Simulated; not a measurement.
**K$_{3}$Ag: distorted cells**

Computed with an electronic-structure code, DFT PBE, scalar-relativistic, plane waves, PAW.

Plane waves to 420 eV, a k mesh through Γ of 8×8×8 on the computed 4-atom cell and Gaussian smearing (0.10 eV); no spin polarisation.

Reference cell:

```
K Ag
1.0
     5.77775    0.00000    0.00000
     0.00000    5.77775    0.00000
     0.00000    0.00000    5.77775
K Ag
3 1
Direct
  0.50000 0.00000 0.00000
  0.00000 0.50000 0.00000
  0.00000 0.00000 0.50000
  0.50000 0.50000 0.50000
```

Each variant moves atoms of this cell by the vectors given, if any (Å), and then applies a symmetric strain (tensor components, Cartesian axes). The reference cell isn't relaxed at this level. Energies are per atom at zero smearing, counted from the lowest variant. Pressure is positive in compression.

1. strain (xx yy zz yz xz xy, %) 3.52 3.52 3.52 0.00 0.00 0.00
2. strain (xx yy zz yz xz xy, %) -3.53 -3.53 -3.53 0.00 0.00 0.00
3. strain (xx yy zz yz xz xy, %) 2.35 2.35 2.35 0.00 0.00 0.00

```tsv
result	ΔE (meV/atom)	P (GPa)
A	0.0	-0.33
B	7.8	0.80
C	4.5	-0.47
```

(1) Which variant gave which result?

Results:

(1) A is 3, B is 2, C is 1. The pressure falls as the cell grows: from the smallest volume to the largest the variants are 2, 3, 1.

Timing: 3 timed runs behind this (PBE single point; inputs of 4 atoms) took 8.5 to 12 s of wall time each, on one thread (processor not recorded). The program was a development build.
